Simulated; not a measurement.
Gd:
```
CELL_PARAMETERS angstrom
      3.61903     0.00000     0.00000
     -1.80952     3.13417     0.00000
      0.00000     0.00000     5.79872
ATOMIC_POSITIONS crystal
  Gd 0.33333 0.66667 0.50000
  Gd 0.66667 0.33333 0.00000
```
Starting moments (μB, in the order of the atoms Gd Gd): 7.5 -7.5.

Relaxed with PBE.

**Question.** Which orbitals make up the states near the Fermi level in PBE in a plane-wave PAW code?

**Answer.** Within 0.5 eV of the Fermi level: Gd 5d 58 %, Gd 4f 35 %. Projections are on Löwdin-orthogonalised atomic valence shells; empty p or d shells of many metals are not among them.

**Question.** Tabulate the density of states.

**Answer.** States/eV per cell of 2 atoms, in 0.25 eV bins, energy from the Fermi level.

```tsv
E (eV)	total	Gd 4f	Gd 5d	Gd 6s
-4.80	0.00	0.00	0.00	0.00
-4.55	56.03	55.90	0.06	0.05
-4.30	0.13	0.01	0.00	0.11
-4.05	0.19	0.00	0.01	0.17
-3.80	0.24	0.00	0.01	0.22
-3.55	0.31	0.00	0.02	0.27
-3.30	0.37	0.00	0.04	0.31
-3.05	0.41	0.00	0.06	0.33
-2.80	0.45	0.00	0.09	0.34
-2.55	0.58	0.00	0.14	0.40
-2.30	0.77	0.00	0.26	0.47
-2.05	1.40	0.00	0.75	0.59
-1.80	1.80	0.01	1.17	0.57
-1.55	1.77	0.01	1.22	0.48
-1.30	2.06	0.02	1.56	0.41
-1.05	2.51	0.04	2.07	0.33
-0.80	2.75	0.07	2.40	0.20
-0.55	2.01	0.07	1.74	0.14
-0.30	4.35	0.43	3.58	0.21
-0.05	2.75	0.45	2.07	0.11
0.20	4.85	1.65	2.75	0.22
0.45	10.30	8.19	1.74	0.17
0.70	40.93	38.57	2.01	0.09
0.95	6.56	3.95	2.34	0.14
1.20	2.93	0.68	2.03	0.11
1.45	3.91	0.54	2.95	0.19
1.70	3.81	0.35	3.05	0.16
1.95	4.12	0.24	3.36	0.23
2.20	3.99	0.15	3.37	0.22
2.45	3.42	0.10	3.00	0.12
2.70	2.74	0.08	2.49	0.06
2.95	1.60	0.04	1.45	0.04
3.20	1.20	0.02	1.11	0.02
3.45	1.43	0.02	1.33	0.02
3.70	1.50	0.02	1.40	0.02
3.95	1.49	0.02	1.39	0.03
4.20	1.56	0.02	1.44	0.05
4.45	1.69	0.02	1.54	0.07
4.70	2.11	0.02	1.89	0.12
```

Space group P6_3/mmc (hcp (Mg type)). The cell was relaxed with PBE under the symmetry of its start, as lowered by the spin order. Magnetic state: antiferromagnetic, chosen from 5 collinear starts compared on coarse meshes (ties went to the first, and starts can fall back to one state), not a proven ground state. Textbook magnetic order: ferromagnetic. The 4f shell is in the valence, and the state reached may lie above the lowest one. No Hubbard U is applied. Scalar-relativistic: spin–orbit coupling is off unless named, which matters more the heavier the elements.

Potentials: the later of the program's two PAW sets.
